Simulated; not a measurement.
Here is the system:

ReC:
Space group P-6m2 (No. 187); a = b = 2.856 Å, c = 2.795 Å, α = β = 90.00°, γ = 120.00°

```
atom  site  symmetry       x       y       z
----  ----  --------  ------  ------  ------
Re      1a      -6m2  0.0000  0.0000  0.0000
C       1f      -6m2  0.6667  0.3333  0.5000
```

This is the PBEsol-relaxed structure.

All from PBEsol (plane waves, PAW), unless another level is named. Predict the highest zone-centre frequency.

606 cm⁻¹.

And the bulk modulus (Birch–Murnaghan fit)?

437 GPa.

The cell is a constructed one: a structure type filled with these elements; the Crystallography Open Database copy checked does not list it. Whether it is the stable phase at ambient conditions was not checked. Symmetry was held in the PBEsol relaxation; of distortions, only those at the zone centre were tested. No spin polarisation was allowed. As this level gives no gap, phonon frequencies hold no LO–TO term and depend on the k-mesh and smearing (Fermi–Dirac, 0.1 eV here). Scalar-relativistic: spin–orbit coupling is off unless named, which matters more the heavier the elements.

Potentials: the earlier of the program's two PAW sets. The files were generated under PBE; for other functionals the program regenerates the frozen cores, and for LDA and PBEsol the local potential too.
